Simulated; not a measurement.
Consider the following.

GaAs:
```cif
data_As6Ga6
_chemical_formula_sum 'Ga6 As6'
_space_group_name_H-M_alt 'P 1'
_space_group_IT_number 1
_cell_length_a 6.98794
_cell_length_b 6.98794
_cell_length_c 6.98794
_cell_angle_alpha 90.000
_cell_angle_beta 90.000
_cell_angle_gamma 90.000
loop_
_space_group_symop_operation_xyz
  'x, y, z'
loop_
_atom_site_label
_atom_site_type_symbol
_atom_site_fract_x
_atom_site_fract_y
_atom_site_fract_z
_atom_site_occupancy
Ga1 Ga 0.25000 0.00000 0.50000 1
Ga2 Ga 0.50000 0.25000 0.00000 1
Ga3 Ga 0.50000 0.75000 0.00000 1
Ga4 Ga 0.75000 0.00000 0.50000 1
Ga5 Ga 0.00000 0.50000 0.75000 1
Ga6 Ga 0.00000 0.50000 0.25000 1
As1 As 0.25000 0.50000 0.00000 1
As2 As 0.00000 0.25000 0.50000 1
As3 As 0.00000 0.75000 0.50000 1
As4 As 0.75000 0.50000 0.00000 1
As5 As 0.50000 0.00000 0.75000 1
As6 As 0.50000 0.00000 0.25000 1
```

This is the r²SCAN-relaxed structure.

Problem. All from plane-wave PAW r²SCAN, unless another level is named. Predict the Bader charges.

Solution. Ga +0.76, As -0.76 e.

Space group Pm-3n. The start of the workflow was typed in or built on a structure type; neither database checked (COD, Materials Project) lists it. It is not the phase usual at ambient conditions (space group No. 216). The cell was relaxed with r²SCAN under the symmetry of its start; whether a distortion lowers the energy is not shown. The volume moved by 22 % from the start of the relaxation.

Potentials: the later of the program's two PAW sets.
